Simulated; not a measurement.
Bi2Te2Se:
```yaml
crystal:
  lattice:
    - [2.15447, 1.24388, 10.35686]
    - [-2.15447, 1.24388, 10.35686]
    - [0.00000, -2.48777, 10.35686]
  atoms:
    - { symbol: Bi, position: [0.60710, 0.60710, 0.60710] }
    - { symbol: Bi, position: [0.39290, 0.39290, 0.39290] }
    - { symbol: Te, position: [0.21736, 0.21736, 0.21736] }
    - { symbol: Te, position: [0.78264, 0.78264, 0.78264] }
    - { symbol: Se, position: [0.00000, 0.00000, 0.00000] }
```

Relaxed with r²SCAN+D4.

Q: Give charges and volumes of the independent atoms from Bader basins, plane-wave PAW r²SCAN+D4.

A: 

```
atom  Bader charge (e)  Bader volume (Å³)
----  ----------------  -----------------
Bi1              +0.89               26.1
Te3              -0.45               41.7
Se5              -0.88               30.8
```

Space group R-3m. The workflow started from a Materials Project entry (that database holds measured and hypothetical structures alike); the Crystallography Open Database copy checked does not list it. Its standing as an ambient phase is unchecked. The r²SCAN+D4 relaxation kept the symmetry of its start; its stability against distortions is not shown here. Scalar-relativistic: spin–orbit coupling is off unless named, which matters more the heavier the elements.

Potentials: the later of the program's two PAW sets.
